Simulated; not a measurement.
The relaxed structure here is a generated cell of Si2W: the first start was made by placing the elements on the sites of a structure type, and the end was not matched to a known phase here, so it may be hypothetical. Known forms of Si2W include space group No. 139.

A relaxed structure of Si₂W. Method: r2SCAN (plane waves to 500 eV, PAW, scalar-relativistic).

```xyz
6
Lattice="3.3609 0.0000 0.0000 0.0000 3.3609 0.0000 0.0000 0.0000 7.5962" Properties=species:S:1:pos:R:3 pbc="T T T"
Si     0.0000     0.0000     0.0000
Si     1.6804     1.6804     0.0000
Si     1.6804     0.0000     3.0616
Si     0.0000     1.6804     4.5346
W      1.6804     0.0000     5.6810
W      0.0000     1.6804     1.9152
```

### Question
Determine the symmetry and give the standard cell with its independent sites.

### Answer
Space group P4/nmm, origin choice 1 (No. 129); a = b = 3.361 Å, c = 7.596 Å, α = β = γ = 90.00°

```
atom  site  symmetry       x       y       z
----  ----  --------  ------  ------  ------
Si      2a      -4m2  0.0000  0.0000  0.0000
Si      2c       4mm  0.5000  0.0000  0.4030
W       2c       4mm  0.0000  0.5000  0.2521
```

### Question
Give the shortest distances between elements (the closest pairs, up to four, under 3.6 Å).

### Answer
Si–Si 2.38 Å; Si–W 2.55 Å; W–W 3.36 Å.

```json
{
  "volume_per_atom": "14.30 Å³",
  "band_gap": "no gap (metallic)",
  "Density of states at the Fermi level": "about 0.096 states/eV/atom (0.05 eV Fermi–Dirac broadening, 14×14×6 k-mesh)"
}
```

No spin polarisation in the result.

The run could not lose the symmetry of its start; a randomly shaken copy of 12 atoms returns to this structure.
